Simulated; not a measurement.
A starting guess for TePd:

```yaml
crystal:
  lattice:
    - [1.71834, -5.22494, 0.00000]
    - [1.71834, 5.22494, 0.00000]
    - [0.00000, 0.00000, 4.31267]
  atoms:
    - { symbol: Te, position: [0.63900, 0.36100, 0.25000] }
    - { symbol: Pd, position: [0.91800, 0.08200, 0.25000] }
    - { symbol: Te, position: [0.36100, 0.63900, 0.75000] }
    - { symbol: Pd, position: [0.08200, 0.91800, 0.75000] }
```

**Question.** What pressure and largest force component does plane-wave PAW r²SCAN find here?

**Answer.** 8.5 GPa and 0.79 eV/Å.

**Question.** Cell and atoms are relaxed under the start's symmetry. What changes?

**Answer.** The volume grows by 7.7 % and the energy changes by -97 meV/atom; space group Cmcm. Structure at the end of this first relaxation, on a coarse k-mesh:
```yaml
crystal:
  lattice:
    - [1.93526, -5.37819, 0.00000]
    - [1.93526, 5.37819, 0.00000]
    - [0.00000, 0.00000, 4.00509]
  atoms:
    - { symbol: Te, position: [0.64183, 0.35817, 0.25000] }
    - { symbol: Pd, position: [0.89578, 0.10422, 0.25000] }
    - { symbol: Te, position: [0.35817, 0.64183, 0.75000] }
    - { symbol: Pd, position: [0.10422, 0.89578, 0.75000] }
```

The start of the workflow was typed in or built on a structure type; neither database checked (COD, Materials Project) lists it. COD files the formula under space group No. 194, so this cell is another polymorph or a model. Its standing as an ambient phase is unchecked. Symmetry was held in the r²SCAN relaxation; whether a distortion lowers the energy is not shown. The run is not spin-polarised. Scalar-relativistic: spin–orbit coupling is off unless named, which matters more the heavier the elements.

Potentials: the earlier of the program's two PAW sets. The files were generated under PBE; for other functionals the program regenerates the frozen cores, and for LDA and PBEsol the local potential too.
